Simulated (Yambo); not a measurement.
Yambo run on a free-standing MoSe2/WSe₂ heterobilayer (symmetry P3m1, slab cell 29.2 Å high). The wavefunctions are norm-conserving PBE (stringent potentials; Quantum ESPRESSO, 104 Ry, scalar-relativistic) ones on a 6×6×1 mesh (62 occupied bands); a = 3.283 Å, b = 3.283 Å, c = 29.200 Å, α = 90.00°, β = 90.00°, γ = 120.00°.

Yambo input:

```
rim_cut
gw0
dyson
el_el_corr
HF_and_locXC
ppa
em1d
rim_w
RandQpts= 1000000
RandGvec= 2 Ry
CUTGeo= "slab z"
EXXRLvcs= 104 Ry
VXCRLvcs= 416 Ry
Chimod= "HARTREE"
% BndsRnXp
 39 | 226 |
%
NGsBlkXp= 6 Ry
% LongDrXp
 1.0 | 1.0 | 0.0 |
%
RandGvecW= 1000 mRy
PPAPntXp= 27.2114 eV
% GbndRnge
 1 | 226 |
%
GTermKind= "none"
DysSolver= "n"
ExtendOut
% QPkrange
 1 | 1 | 62 | 62 |
 5 | 5 | 63 | 63 |
 7 | 7 | 62 | 63 |
%
```

k points by index: 1 = Γ, 5 = (0.167, 0.167), 7 = K.

Resulting energies as the program prints them:

```
#    K-point    Band    Eo [eV]    E [eV]    E-Eo [eV]    Vxc [eV]    Vnlxc [eV]    Sc|Eo [eV]    Sc|E [eV]    dSc/dw|Eo [eV]    Re(Z)    Im(Z)
#
    1    62    0.000000    0.431549    0.431549    -16.11715    -16.66131    1.123613    0.975711    -9.329465    0.744670    -0.003203
    5    63    1.167308    1.947438    0.780129    -15.29950    -11.39926    -2.854652    -3.120116    -9.255771    0.746174    -0.003317
    7    62    -0.103745    0.339623    0.443369    -15.42678    -15.65634    0.824582    0.672925    -9.310836    0.745050    -0.003185
    7    63    1.265180    2.238234    0.973054    -17.61728    -13.42661    -2.861726    -3.217615    -9.949130    0.732251    -0.003309
```
(The two width columns are left out.) Convergence of these settings isn't established.

Spin-orbit coupling is not included.

Geometry relaxed with PBE+D3(BJ).
